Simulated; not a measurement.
An input:

Input:
```yaml
crystal:
  lattice:
    - [4.4624800643, 0.0, 0.0]
    - [0.0, 4.4624800643, 0.0]
    - [0.0, 0.0, 4.4624800643]
  atoms:
    - { symbol: Cs, position: [0.0, 0.0, 0.0] }
    - { symbol: Cd, position: [0.5, 0.5, 0.5] }
    - { symbol: F, position: [0.0, 0.5, 0.5] }
    - { symbol: F, position: [0.5, 0.0, 0.5] }
    - { symbol: F, position: [0.5, 0.5, 0.0] }
kpoints:
  mp_grid: { grid: [6, 6, 6] }
basis: { xc_grid: 2 }
hamiltonian:
  xc: pbesol
  pseudopotentials: { kind: paw }
scf:
  occupations: { method: gaussian, width: 0.01 }
relax:
  f_tol: 0.002
  max_steps: 60
  cell: { stress_tol: 0.015 }
output: { eigenvalues: true }
```

How many symmetry operations and irreducible k-points will the run report?

48 operations, 20 of 216 k-points.

With a cutoff of 420 eV, how many plane waves at Γ?

1743.

It took very roughly 10 core-seconds on shared server cores.

Space group Pm-3m (cubic perovskite). The workflow started from a Materials Project entry (that database holds measured and hypothetical structures alike); the Crystallography Open Database copy checked does not list it. Whether it is the stable phase at ambient conditions was not checked. The PBEsol relaxation kept the symmetry of its start; whether a distortion lowers the energy is not shown. Scalar-relativistic: spin–orbit coupling is off unless named, which matters more the heavier the elements.

Potentials: the later of the program's two PAW sets.

The program is a plane-wave DFT code.
